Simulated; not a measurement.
Relaxed SiO2 (space group R32):

```
SiO2
1.0
    3.96209     2.28752     2.60648
   -3.96209     2.28752     2.60648
    0.00000    -4.57503     2.60648
Si O
3 6
Direct
  0.71536   0.28464   0.50000
  0.50000   0.71536   0.28464
  0.28464   0.50000   0.71536
  0.30903   0.69097   0.50000
  0.50000   0.30903   0.69097
  0.69097   0.50000   0.30903
  0.00000   0.33348   0.66652
  0.66652   0.00000   0.33348
  0.33348   0.66652   0.00000
```

A phonon eigenvector at Γ is frozen into this cell: atom i moves by Q times the vector below, so Q is the largest atomic displacement, in Å. The cell is held. It is one choice among 2 degenerate patterns.

```json
[
 {"atom": "Si1", "x": "0.000", "y": "-0.085", "z": "0.236"},
 {"atom": "Si2", "x": "-0.091", "y": "0.072", "z": "-0.118"},
 {"atom": "Si3", "x": "0.091", "y": "0.072", "z": "-0.118"},
 {"atom": "O4", "x": "0.000", "y": "0.027", "z": "-1.000"},
 {"atom": "O5", "x": "0.080", "y": "-0.110", "z": "0.500"},
 {"atom": "O6", "x": "-0.080", "y": "-0.110", "z": "0.500"},
 {"atom": "O7", "x": "0.468", "y": "-0.240", "z": "-0.077"},
 {"atom": "O8", "x": "-0.468", "y": "-0.240", "z": "-0.077"},
 {"atom": "O9", "x": "0.000", "y": "0.571", "z": "0.155"}
]
```

Level of theory: LDA (plane waves to 420 eV, PAW, scalar-relativistic). k mesh 7×7×7 (Γ-centred), Fermi-Dirac smearing 0.05 eV. The energy includes the smearing's −TS. SiO2 was relaxed with its symmetry unable to fall. This structure of SiO2 comes from the Materials Project and wasn't matched to a measured cell, so whether it has been observed is unchecked; the measured ambient cells at hand have space group No. 92 or 136 or 152 or 180. ΔE is measured from the undisplaced structure.

| Q (Å) | ΔE (meV/cell) |
|---|---|
| -0.180 | 58.4 |
| -0.120 | 25.1 |
| -0.060 | 6.2 |
| 0.000 | 0.0 |
| 0.060 | 6.2 |
| 0.120 | 25.1 |
| 0.180 | 58.4 |

### Question
Which DFPT wavenumber at Γ belongs to this mode?
A) 713 cm⁻¹
B) 148 cm⁻¹
C) 1093 cm⁻¹
D) 285 cm⁻¹

### Answer
B, 148 cm⁻¹. The curvature of the scan gives 148 cm⁻¹

(For displaced atoms, the force is minus the slope of the energy, and its curvature is a force constant, which sets phonon frequencies.)
